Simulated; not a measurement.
Input and command of a calculation (plane waves; scalar-relativistic PAW potentials unless the input names others):

```yaml
crystal:
  lattice:
    - [6.1170361291, -0.24740788, 0.24740788]
    - [-0.24740788, 6.1170361291, 0.24740788]
    - [0.24740788, 0.24740788, 6.1170361291]
  atoms:
    - { symbol: K, position: [0.0, 0.5, 0.5] }
    - { symbol: K, position: [0.5, 0.0, 0.5] }
    - { symbol: K, position: [0.5, 0.5, 0.0] }
    - { symbol: Li, position: [0.0, 0.0, 0.0] }
basis:
  ecutwfc: 420
kpoints:
  mp_grid: { grid: [6, 6, 6] }
hamiltonian:
  xc: pbe
scf:
  occupations: { method: fermi_dirac, width: 0.3 }
  n_extra_bands: 0
  max_iter: 75
output:
  forces: true
  eigenvalues: true
  stress: true
```

```bash
dft run input.yaml --threads 1 --pin off --max-ram 1331MiB --backend cpu --events-out ev --progress --plain --runs-dir out
```

Q: Will this input run?

A: The program refuses it, because of too few bands (scf.n_extra_bands: not typed → 0). Also changed, but not at fault: scf.occupations: {"method": "gaussian", "width": 0.1} → {"method": "fermi_dirac", "width": 0.3}. With the sound run's settings it is accepted.

Abridged log:
```
Error: inconsistent input (scf.n_extra_bands, scf.occupations.method): n_bands = 15 leaves no empty band above the 15 bands per channel that the deck's 30 electrons occupy, and the occupations search for the Fermi level (a smearing at a finite width, or tetrahedra): a level found among occupied bands alone can fill a metal as an insulator; raise scf.n_extra_bands until at least 16 bands are solved (omitted, it auto-derives to 22) (see scf.n_extra_bands in the input reference)
```